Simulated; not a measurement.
Input:

Input:
```yaml
crystal:
  lattice:
    - [0.0, 1.7857828381, 1.7857828381]
    - [1.7857828381, 0.0, 1.7857828381]
    - [1.7857828381, 1.7857828381, 0.0]
  atoms:
    - { symbol: C, position: [0.75, 0.75, 0.75] }
    - { symbol: C, position: [0.5, 0.5, 0.5] }
kpoints:
  mp_grid: { grid: [13, 13, 13] }
  band_path:
    path:
      - [[0.0, 0.0, 0.0], [0.5, 0.0, 0.5], [0.625, 0.25, 0.625]]  # Γ-X-U
      - [[0.375, 0.375, 0.75], [0.0, 0.0, 0.0], [0.5, 0.5, 0.5], [0.5, 0.25, 0.75], [0.5, 0.0, 0.5]]  # K-Γ-L-W-X
      - [VBM, CBM]
    npoints: 18
basis: { xc_grid: 2 }
hamiltonian:
  xc: pbe
  pseudopotentials: { kind: paw }
scf:
  n_extra_bands: 8
  convergence: { dr2_threshold: 0.0000000001 }
  occupations: { method: fixed }
checkpoint: { write: static.run }
output:
  forces: true
  stress: true
  eigenvalues: true
  cutoff_correction: 700 eV
  dos:
    e_range: [-15.0, 12.0]
    de: 0.05
    nscf_kmesh: { grid: [20, 20, 20] }
    projected: { site_lists: { cell: [C] } }
```

Output (shortened):

```
Pseudopotential: C, paw, valence charge 4
Functional definition: PBE
Crystal: 2 atoms, lattice volume = 11.390 Å³
Basis set: ecut = 420 eV, 229 PW (Γ), exchange–correlation on 36×36×36 points (8 copies of the dense FFT grid, shifted against one another)
Bands: 12, of which v1, the nominal top of the filled ones, is band 4 counted from 1 (3 counted from 0)
Symmetry: 48 space group operations
Space group: Fd-3m (ITA 227), of the structure as read, at distance tolerance 2.2e-5 Å
k-points: 84 of 2197
SCF iter   1: F=—  HF=-501.615691 eV  |F-HF|=—  |Δ(HF+E_count)|=         —  Δρ=1.76e-3  dr2=1.00e-4  ethr=1.77e-3  ⟨swp⟩=4.0  Hψ=4803  notcnv=0  defer=467
preconditioner: auto → none
SCF iter   2: F=—  HF=-501.615691 eV  |F-HF|=—  |Δ(HF+E_count)|=   1.44e-7  Δρ=9.08e-4  dr2=2.70e-5  ethr=1.26e-6  ⟨swp⟩=2.0  Hψ=1901  notcnv=0  defer=476
SCF iter   3: F=—  HF=-501.615742 eV  |F-HF|=—  |Δ(HF+E_count)|=   5.10e-5  Δρ=1.64e-4  dr2=2.50e-6  ethr=3.37e-7  ⟨swp⟩=2.1  Hψ=1204  notcnv=0  defer=480
SCF iter   4: F=—  HF=-501.615739 eV  |F-HF|=—  |Δ(HF+E_count)|=   3.02e-6  Δρ=6.98e-5  dr2=4.21e-7  ethr=3.12e-8  ⟨swp⟩=1.1  Hψ=770  notcnv=0  defer=252
SCF iter   5: F=—  HF=-501.615739 eV  |F-HF|=—  |Δ(HF+E_count)|=   2.16e-7  Δρ=5.49e-6  dr2=3.03e-9  ethr=5.26e-9  ⟨swp⟩=2.0  Hψ=1095  notcnv=0  defer=252
SCF iter   6: F=—  HF=-501.615739 eV  |F-HF|=—  |Δ(HF+E_count)|=  4.21e-10  Δρ=2.20e-6  dr2=4.87e-10  ethr=3.79e-11  ⟨swp⟩=2.0  Hψ=1061  notcnv=0  defer=252
SCF iter   7: F=-501.615739 eV  HF=-501.615739 eV  |F-HF|=2.56e-12  |Δ(HF+E_count)|=  1.26e-10  Δρ=2.46e-7  dr2=5.77e-12  ethr=1.25e-12  ⟨swp⟩=8.9  Hψ=5046  notcnv=0
SCF 1 converged in 7 iterations: F = -501.615739 eV  dr2 = 5.77e-12
NSCF: frozen V_eff on 16 k-points
NSCF: frozen V_eff on 16 k-points
NSCF: frozen V_eff on 16 k-points
NSCF: frozen V_eff on 6 k-points
NSCF: frozen V_eff on 7 k-points
NSCF: frozen V_eff on 4 k-points
NSCF: frozen V_eff on 7 k-points
NSCF: frozen V_eff on 4 k-points
NSCF: frozen V_eff on 7 k-points
NSCF: frozen V_eff on 2 k-points
NSCF: frozen V_eff on 5 k-points
NSCF: frozen V_eff on 5 k-points
NSCF: frozen V_eff on 2 k-points
NSCF: frozen V_eff on 5 k-points
NSCF: frozen V_eff on 2 k-points
NSCF: frozen V_eff on 4 k-points
NSCF: frozen V_eff on 129 k-points
NSCF: frozen V_eff on 256 k-points
SCF converged after 7 iterations
Free energy (F): -501.615739 eV
Harris-Foulkes:  -501.615739 eV  (|F-HF|=2.56e-12)
Internal energy: -501.615739 eV  (E = F + TS)
E sigma→0 (E₀):  -501.615739 eV
Estimated correction to a cutoff of 700 eV: -0.007714 eV
Fermi energy:    13.243579 eV
--- Per-component energies (eV) ---
  E_band       = 34.321363
  E_kinetic    = 184.256615
  E_local      = -122.695806  (includes V_loc(G=0)·N_el)
  E_nonlocal   = 53.267329
  E_hartree    = 26.825187
  E_xc         = -97.358858
  E_vxc        = -120.861780  (∫ρ·V_xc dr)
  E_paw        = -198.419005  (= ΣΔE_a)
  E_vpaw       = -13.295409  (= ΣTr[D̂ρ^β])
  E_aug_tail   = 0.000018  (compensation charges beyond the density's cutoff)
  E_ewald      = -347.491220
  E_smearing   =  0.000000  (= −TS)
  E_closure    = 0.000000  (closes the sum)
  Σ components = -501.615739   (vs F -501.615739, Δ=0.00e0)
  [band-id]    e_kinetic+e_local+e_nonlocal+2·e_hartree+e_vxc+e_vpaw+e_augmentation_tail = 34.321341   (vs E_band 34.321363, Δ=-2.12e-5)
--- Forces (eV/Å), atoms counted from 1 ---
  atom   1  C      0.00000000     0.00000000     0.00000000
  atom   2  C      0.00000000     0.00000000     0.00000000
  max |Σ_I F_I| component: 9.71e-17 eV/Å
--- Stress (GPa, compression-positive) ---
        0.006910       0.000000       0.000000
        0.000000       0.006910       0.000000
        0.000000       0.000000       0.006910
  P = ⅓ Tr σ = 0.0069 GPa (0.069 kbar)
--- Band table (eV; the first three rows and the last of 84) ---
  k-point 0: bands = ["-8.1812", "13.2436", "13.2436", "13.2436", "18.8262", "18.8262", "18.8262", "26.4291", "32.4460", "39.7189", "39.7189", "40.6838"]
  k-point 1: bands = ["-8.0178", "12.1802", "12.9649", "12.9649", "19.1895", "19.1895", "19.4507", "26.5737", "32.7224", "37.7570", "37.7570", "40.0737"]
  k-point 2: bands = ["-7.5295", "9.9182", "12.3372", "12.3372", "20.0126", "20.0126", "20.4619", "26.9954", "33.3380", "36.1814", "36.1814", "39.1130"]
  k-point 83: bands = ["0.4868", "1.9320", "4.6275", "5.6041", "23.4254", "23.4970", "25.2655", "26.5715", "33.5550", "35.2941", "42.5321", "44.4549"]
```

Cost: about 4 core-seconds (a rough figure) on shared cores.

The PBE relaxation kept the symmetry of its start.

Potentials: the later of the program's two PAW sets.

The program is a plane-wave DFT code.
